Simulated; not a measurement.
MgO (rock salt), relaxed and computed with several functionals (plane waves, PAW).

```csv
functional,a (Å),gap (eV),ΔH_f (eV/atom),B₀ by P(V) fit (GPa),electron conductivity mass (mₑ)
PBEsol,4.214,4.62,-2.74,157,0.34
r²SCAN,4.204,5.69,-2.95,167,0.36
PBE,4.254,4.46,-2.67,149,0.34
```

All cells were relaxed under the symmetry of their starts (and spin orders); stability against distortions was not tested throughout.

Potentials: the later of the program's two PAW sets.

The program is a plane-wave DFT code.

Formation energies count from the lowest solids of the elements computed at the same level, not from gases.
